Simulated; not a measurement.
Consider the following.

InPt$_{3}$C:
```cif
data_CInPt3
_chemical_formula_sum 'In1 Pt3 C1'
_space_group_name_H-M_alt 'Pm-3m'
_space_group_IT_number 221
_space_group_name_Hall '-P 4 2 3'
_cell_length_a 4.19745
_cell_length_b 4.19745
_cell_length_c 4.19745
_cell_angle_alpha 90.000
_cell_angle_beta 90.000
_cell_angle_gamma 90.000
loop_
_atom_site_label
_atom_site_type_symbol
_atom_site_symmetry_multiplicity
_atom_site_Wyckoff_symbol
_atom_site_fract_x
_atom_site_fract_y
_atom_site_fract_z
_atom_site_occupancy
In1 In 1 a 0.00000 0.00000 0.00000 1
Pt1 Pt 3 c 0.00000 0.50000 0.50000 1
C1 C 1 b 0.50000 0.50000 0.50000 1
```

This is the PBEsol-relaxed structure.

All from PBEsol in a plane-wave PAW code, unless another level is named. Predict the electronic character.

metallic (no gap).

Next, the density of states at the Fermi level?

0.59 states/eV per atom (mean over ±0.08 eV).

Give the formation energy from the elements (no fitted shifts).

0.23 eV/atom.

Next, the gap with spin–orbit coupling?

none (metallic).

The start of the workflow was typed in or built on a structure type; neither database checked (COD, Materials Project) lists it. Its standing as an ambient phase is unchecked. The cell was relaxed with PBEsol under the symmetry of its start. At this level the phase is dynamically unstable (imaginary phonons). No spin polarisation was allowed. Its formation energy is positive at this level, so the cell is also unstable against decomposition into the elements. The references are the lowest solids computed at this level, not always the standard phases. Scalar-relativistic: spin–orbit coupling is off unless named, which matters more the heavier the elements.

Potentials: the earlier of the program's two PAW sets. The files were generated under PBE; for other functionals the program regenerates the frozen cores, and for LDA and PBEsol the local potential too.
